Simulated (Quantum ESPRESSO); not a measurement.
```yaml
crystal:
  lattice:
    - [4.02916, 0.00000, 0.00000]
    - [-2.01458, 3.48935, 0.00000]
    - [0.00000, 0.00000, 9.87365]
  atoms:
    - { symbol: Na, position: [0.00000, 0.00000, 0.50000] }
    - { symbol: Na, position: [0.33333, 0.66667, 0.17809] }
    - { symbol: Na, position: [0.66667, 0.33333, 0.82191] }
    - { symbol: Br, position: [0.00000, 0.00000, 0.00000] }
    - { symbol: Cl, position: [0.33333, 0.66667, 0.66106] }
    - { symbol: Cl, position: [0.66667, 0.33333, 0.33894] }
```
Geometry: a computed entry of the Materials Project; it was not checked against measured cells. It is Na3BrCl2 in P-3m1; whether this form has been observed was not checked. Stability against distortions was not tested.

With PBE (a modified build of Quantum ESPRESSO; gradients by PAW reconstruction on its ground state; JTH PAW datasets, 30 Ha):

```
quantity         PBE
-------------  -----
Vzz Br (a.u.)  0.299
```

Cores are frozen. Against all-electron runs on small test molecules, this scheme's |Vzz| missed by −5 % on Br, −3 to −9 % on Cl.

**Question.** What does the LDA, on its own JTH datasets and the same geometry, give?

**Answer.** 
| quantity | LDA | LDA − PBE |
|---|---|---|
| Vzz Br (a.u.) | 0.317 | +0.018 |

As single numbers, gradients under 0.02 a.u. lie near what cutoff and mesh leave (some 0.003 a.u. in our sweeps).
